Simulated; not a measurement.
SnO (CsCl type, Pm-3m) at seven volumes, DFT-HSE06 with PAW potentials, scaled uniformly. One row is withheld.

| V (Å³/atom) | P (GPa) |
|---|---|
| 13.472 | 13.30 |
| 13.916 | 8.10 |
| 14.360 | 3.71 |
| 14.804 | -0.01 |
| 15.248 | -3.14 |
| 15.692 | ? |
| 16.136 | -8.05 |

Q: Fit the shown pressures and predict the withheld one.

A: P = (3/2)B₀(x^(7/2) − x^(5/2))[1 + (3/4)(B′ − 4)(x − 1)] with x = (V₀/V)^(2/3). Least squares on the six rows gives V₀ = 14.804 Å³/atom, B₀ = 114 GPa, B′ = 4.57. At V = 15.692, x = 0.9619 and P = -5.81 GPa. The run itself gave -5.80 GPa.

A made-up cell: these elements were put on the sites of a structure type; neither database checked (COD, Materials Project) lists it. It is not the phase usual at ambient conditions (space group No. 129). The HSE06 relaxation kept the symmetry of its start; whether a distortion lowers the energy is not shown. Spin–orbit coupling is left out wherever it is not named.

Potentials: the later of the program's two PAW sets.
